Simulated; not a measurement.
Input:

CrO₂:
```
CrO2
1.0
    4.44434     0.00000     0.00000
    0.00000     4.44434     0.00000
    0.00000     0.00000     2.92150
Cr O
2 4
Direct
  0.00000   0.00000   0.50000
  0.50000   0.50000   0.00000
  0.19635   0.19635   0.00000
  0.80365   0.80365   0.00000
  0.30365   0.69635   0.50000
  0.69635   0.30365   0.50000
```
The run is spin-polarised.

This is the PBE-relaxed structure.

Problem. All from plane-wave PAW PBE, unless another level is named. Give the magnetic order.

Solution. ferromagnetic.

Space group P4_2/mnm (rutile). The PBE relaxation kept the symmetry of its start. Spin order of the final state: ferromagnetic, chosen from 2 collinear starts compared on coarse meshes (ties went to the first, and starts can fall back to one state), not a proven ground state. Textbook magnetic order: ferromagnetic. No Hubbard U is applied.

Potentials: the later of the program's two PAW sets.
